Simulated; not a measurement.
A starting guess for Tb:

```
CELL_PARAMETERS angstrom
      3.60000     0.00000     0.00000
     -1.80000     3.11769     0.00000
      0.00000     0.00000     5.69160
ATOMIC_POSITIONS crystal
  Tb 0.33333 0.66667 0.75000
  Tb 0.66667 0.33333 0.25000
```
Starting moments (μB, in the order of the atoms Tb Tb): 6.0 6.0.

Question: What pressure does PBE+D3(BJ) in a plane-wave PAW code find here?

Answer: -1.6 GPa.

Question: Cell and atoms are relaxed under the start's symmetry. What changes?

Answer: The volume shrinks by 6.0 % and the energy changes by -11 meV/atom; space group P6_3/mmc. Structure at the end of this first relaxation, on a coarse k-mesh:
```
CELL_PARAMETERS angstrom
      3.51059     0.00000     0.00000
     -1.75529     3.04026     0.00000
      0.00000     0.00000     5.62712
ATOMIC_POSITIONS crystal
  Tb 0.33333 0.66667 0.75000
  Tb 0.66667 0.33333 0.25000
```

The cell was relaxed with PBE+D3(BJ) under the symmetry of its start, as lowered by the spin order. The runs shown start from the moments given; the last run of the workflow is antiferromagnetic, chosen from 2 collinear starts compared on coarse meshes (ties went to the first, and starts can fall back to one state), not a proven ground state. Textbook magnetic order: helical, then ferromagnetic on cooling. The 4f shell is in the valence, and the state reached may lie above the lowest one. No Hubbard U is applied. The pairwise dispersion correction was not fitted to metals. Spin–orbit coupling is left out wherever it is not named.

Potentials: the later of the program's two PAW sets.
